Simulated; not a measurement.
Q: Band gap from LDA minus that from r²SCAN (eV), each on its own relaxed cell (plane waves, PAW; no spin–orbit coupling, no Hubbard U), over 37 phases of the class «halides»: what sign and size do you expect?

A: Mean -0.76 eV, median -0.76 eV, mean absolute 0.76 eV; eight in ten lie between -0.92 and -0.62 eV, and 0 % are above zero.

Some cases that may be named, with their rank among the 37 from the lowest: CsPbCl3, cubic perovskite -0.93 eV (rank 3); MgI2, CdI2 type -0.93 eV (rank 4); KBr, rock salt -0.74 eV (rank 20); LiF, wurtzite -0.74 eV (rank 21); KF, rock salt -0.54 eV (rank 36); CsSnI3, P4/mbm (Cs on 2d, Sn on 2b, I on 4h, I on 2a) -0.47 eV (rank 37).

The phases are those computed here (of each formula those with measured values and the lowest at some level), not a balanced benchmark, and neither functional is the truth. Pairs that end in unlike spin orders or unlike minima (c/a over 6 % apart, 30 % for weakly bound crystals), magnets with 4f shells, solids of gases and phases set aside for tests are left out.

3 are weakly bound layers, chains or molecules.

Not the usual ambient phase: CsPbCl3, cubic perovskite; LiF, wurtzite; CsSnI3, P4/mbm (Cs on 2d, Sn on 2b, I on 4h, I on 2a). Weakly bound layers, chains or molecules computed without a dispersion correction, so cells and soft constants are ill determined: MgI2, CdI2 type with LDA; MgI2, CdI2 type with r²SCAN. Unstable at this level: CsPbCl3, cubic perovskite with LDA. All cells were relaxed under the symmetry of their starts (and spin orders); stability against distortions was not tested throughout. Scalar-relativistic: spin–orbit coupling is off unless named, which matters more the heavier the elements.

Potentials: the later of the program's two PAW sets.

The program is a plane-wave DFT code.
